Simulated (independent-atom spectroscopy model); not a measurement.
Electron backscattering and penetration of TlV₂AgO₆

Material: TlV₂AgO₆, density 5.071 g/cm³ (from a DFT-relaxed cell). Monte Carlo simulation with 6000 electron tracks, free-atom Dirac elastic cross sections and the Joy-Luo stopping power; no straggling, secondaries or channelling.

Beam tilt 30° from the normal.

| beam (keV) | backscatter coefficient | mean exit energy / beam energy | depth holding 99 % of tracks (nm) | median deposition depth (nm) | radius holding 90 % of exits (nm) |
| --- | --- | --- | --- | --- | --- |
| 2 | 0.35 | 0.70 | 54 | 15 | 28 |
| 15 | 0.40 | 0.73 | 1100 | 330 | 640 |
| 20 | 0.39 | 0.73 | 1800 | 520 | 1000 |

Run: 1.2 s of CPU time on 1 thread of Intel(R) Xeon(R) Processor @ 2.60GHz (shared host), peak memory 0.87 GiB.
